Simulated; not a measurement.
This cell of Cs2SnI6 (K2PtCl6 type, space group Fm-3m) is off equilibrium:

```yaml
crystal:
  lattice:
    - [0.00000, 6.01654, 6.01654]
    - [6.01654, 0.00000, 6.01654]
    - [6.01654, 6.01654, 0.00000]
  atoms:
    - { symbol: Cs, position: [0.25000, 0.25000, 0.25000] }
    - { symbol: Cs, position: [0.75000, 0.75000, 0.75000] }
    - { symbol: Sn, position: [0.00000, 0.00000, 0.00000] }
    - { symbol: I, position: [0.77746, 0.26132, 0.22254] }
    - { symbol: I, position: [0.26132, 0.77746, 0.73868] }
    - { symbol: I, position: [0.22254, 0.73868, 0.26132] }
    - { symbol: I, position: [0.73868, 0.22254, 0.77746] }
    - { symbol: I, position: [0.24193, 0.24193, 0.75807] }
    - { symbol: I, position: [0.75807, 0.75807, 0.24193] }
```

Method: PBE (plane waves to 420 eV, PAW, scalar-relativistic). k mesh 5×5×5 (Γ-centred), Fermi-Dirac smearing 0.05 eV. Stress and pressure are positive under compression. Cs2SnI6 was relaxed with its symmetry unable to fall. Spin-orbit coupling is left out, though I is heavy. The relaxed volume of Cs2SnI6 is well above the measured one; the method has no dispersion term.

Question: Predict the force on every atom, in eV/Å.

Answer: 
```tsv
atom	Fx	Fy	Fz
Cs1	0.000	0.000	0.000
Cs2	0.000	0.000	0.000
Sn3	0.000	0.000	0.000
I4	-0.011	0.000	-0.208
I5	0.011	0.000	-0.208
I6	0.000	-0.011	0.208
I7	0.000	0.011	0.208
I8	0.000	0.000	0.051
I9	0.000	0.000	-0.051
```

(A displaced cell: forces are minus the slopes of the energy, force constants its curvatures, and phonons follow from these.)
